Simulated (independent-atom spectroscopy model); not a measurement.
X-ray reflectivity of Cr / SiO₂

Simulated: specular X-ray reflectivity by Parratt recursion with Névot-Croce roughness and Henke factors; no beam divergence or background; θ is the grazing angle of incidence, not 2θ. Photon energy 6930.3 eV; layers from the top.

| layer | density (g/cm³) | thickness (nm) | roughness of its top (nm) |
| --- | --- | --- | --- |
| Cr | 7.14 | 51.6 | 0.23 |
| SiO₂ | 2.2 | substrate | 0.25 |

(θ (°), log₁₀ R): (0.070, -0.02), (0.090, -0.03), (0.110, -0.03), (0.130, -0.04), (0.150, -0.04), (0.170, -0.05), (0.190, -0.06), (0.210, -0.07), (0.230, -0.07), (0.250, -0.08), (0.270, -0.09), (0.290, -0.11), (0.310, -0.12), (0.330, -0.14), (0.350, -0.16), (0.370, -0.20), (0.390, -0.25), (0.410, -0.33), (0.430, -0.48), (0.450, -0.66), (0.470, -0.84), (0.490, -0.94), (0.510, -1.13), (0.530, -1.22), (0.550, -1.25), (0.570, -1.45), (0.590, -1.56), (0.610, -1.49), (0.630, -1.61), (0.650, -1.86), (0.670, -1.81), (0.690, -1.73), (0.710, -1.89), (0.730, -2.17), (0.750, -2.06), (0.770, -1.94), (0.790, -2.09), (0.810, -2.41), (0.830, -2.33), (0.850, -2.14), (0.870, -2.22), (0.890, -2.55), (0.910, -2.64), (0.930, -2.37), (0.950, -2.33), (0.970, -2.58), (0.990, -2.91), (1.010, -2.66), (1.030, -2.48), (1.050, -2.58), (1.070, -2.96), (1.090, -3.03), (1.110, -2.71), (1.130, -2.64), (1.150, -2.87), (1.170, -3.28), (1.190, -3.05), (1.210, -2.79), (1.230, -2.83), (1.250, -3.18)

The reflectivity stays below one half from 0.41° on. Away from its ends the grid shows 8 minima deeper than 0.02 in log₁₀ R, and log₁₀ R is -3.2 at 1.25°.
